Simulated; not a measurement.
The relaxed structure here is a generated cell of ZrCl: the first start was made by placing the elements on the sites of a structure type, and the end was not matched to a known phase here, so it may be hypothetical.

A relaxed structure of ZrCl. Space group P6₃/mmc (No. 194). The numbers are results of PBE (plane waves to 420 eV, PAW, scalar-relativistic), not measurements.

```cif
data_Cl4Zr4
_chemical_formula_sum 'Zr4 Cl4'
_space_group_name_H-M_alt 'P 1'
_space_group_IT_number 1
_cell_length_a 3.24523
_cell_length_b 3.24523
_cell_length_c 16.51106
_cell_angle_alpha 90.000
_cell_angle_beta 90.000
_cell_angle_gamma 120.000
loop_
_space_group_symop_operation_xyz
  'x, y, z'
loop_
_atom_site_label
_atom_site_type_symbol
_atom_site_fract_x
_atom_site_fract_y
_atom_site_fract_z
_atom_site_occupancy
Zr1 Zr 0.33333 0.66667 0.13034 1
Zr2 Zr 0.66667 0.33333 0.63034 1
Zr3 Zr 0.66667 0.33333 0.86966 1
Zr4 Zr 0.33333 0.66667 0.36966 1
Cl1 Cl 0.00000 0.00000 0.00000 1
Cl2 Cl 0.00000 0.00000 0.50000 1
Cl3 Cl 0.33333 0.66667 0.75000 1
Cl4 Cl 0.66667 0.33333 0.25000 1
```

* **Volume per atom**: 18.82 Å³
* **Band gap**: zero (metallic)
* **Density of states at the Fermi level**: about 1.2 states/eV/atom (0.05 eV Fermi–Dirac broadening, 16×16×3 k-mesh)
* **Shortest distances**: Cl–Zr 2.72 Å; Zr–Zr 3.25 Å; Cl–Cl 3.25 Å
* **k-mesh**: 16×16×3

The final run was done without spin polarisation, so it does not show whether this metal would be magnetic. The d or f electrons are treated with no Hubbard U.

The run could not lose the symmetry of its start, so the end can be a saddle point.
